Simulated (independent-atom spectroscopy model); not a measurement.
Angle-resolved photoemission from 1.1 nm ZnO on SrTiO₃

Model calculation of the angle-resolved photoelectron peak ratio of a uniform film on a substrate, with effective attenuation lengths from TPP-2M inelastic mean free paths (nominal band gaps) corrected for elastic scattering by the single-scattering albedo, Dirac-Hartree-Slater cross sections, magic-angle geometry in the dipole approximation. Angles are from the surface normal. Film ZnO (5.55 g/cm³) on SrTiO₃ (5.12 g/cm³), photon energy 1486.7 eV, peaks Zn 2p3/2 (film) and Ti 2p3/2 (substrate).

Attenuation lengths: 0.882 nm for the film peak in the film, 1.69 nm for the substrate peak in the film and 1.69 nm in the substrate.

The ratio is R = R∞·[1 − exp(−d/(L_f cos θ))]/exp(−d/(L_s cos θ)), with L_f and L_s the first two lengths and R∞ = 4.734 the ratio of the bulk signals, which holds the third.

```tsv
emission angle (°)	film/substrate ratio
0	6.47
10	6.59
20	6.96
30	7.66
40	8.91
45	9.86
50	11.2
55	13.1
```
